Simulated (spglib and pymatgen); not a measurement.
Space group Pm-3m (No. 221); a = 4.1699 Å, b = 4.1699 Å, c = 4.1699 Å, α = 90.00°, β = 90.00°, γ = 90.00°

| atom | site | symmetry | x | y | z |
|---|---|---|---|---|---|
| Ti | 3c | 4/mm.m | 0.0000 | 0.5000 | 0.5000 |
| Al | 1a | m-3m | 0.0000 | 0.0000 | 0.0000 |
| C | 1b | m-3m | 0.5000 | 0.5000 | 0.5000 |

### Question
Do the factor-group analysis of the Γ-point phonons.

### Answer
Point group m-3m, 5 atoms in the primitive cell, 15 modes. Γ = 4T1u + T2u. Acoustic: T1u. IR active: 3T1u. Raman active: none. Silent: T2u. (Labels as in phonopy's character tables, standard setting.)

Coordinates from mp-3271 of the Materials Project (computed, not measured). By spglib and pymatgen, symprec 0.01 Å.
